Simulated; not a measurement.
Values for one crystal, relaxed and computed with DFT-PBEsol with PAW potentials; other levels are named.

```yaml
volume_per_atom: 14.46 Å³
band_gap: 6.99 eV (indirect)
Electronic dielectric constant ε∞ (DFPT): 2.39 (xx), 2.29 (yy), 2.36 (zz)
mechanical_stability: stable (all eigenvalues of C positive)
Elastic constants (relaxed ions, GPa): C11 = 142, C22 = 77.4, C33 = 95.8, C12 = 36.7, C13 = 66.5, C23 = 31.4, C44 = 22.2, C55 = 52.2, C66 = 30.7
zone_centre_stability: no imaginary mode at Γ
Highest zone-centre frequency (without LO–TO term): 494 cm⁻¹
```

### Question
Which of these materials gives this?
A) BaTiO3, P6_3/mmc (Pearson symbol hP30)
B) MgO, rock salt
C) BaMgF4, Cmc2_1 (Pearson symbol oS24)
D) MgSe, rock salt

### Answer
C, BaMgF4, Cmc2_1 (Pearson symbol oS24)

The first step of the workflow began from a Materials Project structure, measured or hypothetical; the Crystallography Open Database files this formula in space group No. 36, but the cells were not matched. Whether it is the stable phase at ambient conditions was not checked. Symmetry was held in the PBEsol relaxation. Scalar-relativistic: spin–orbit coupling is off unless named, which matters more the heavier the elements.

Potentials: the later of the program's two PAW sets.
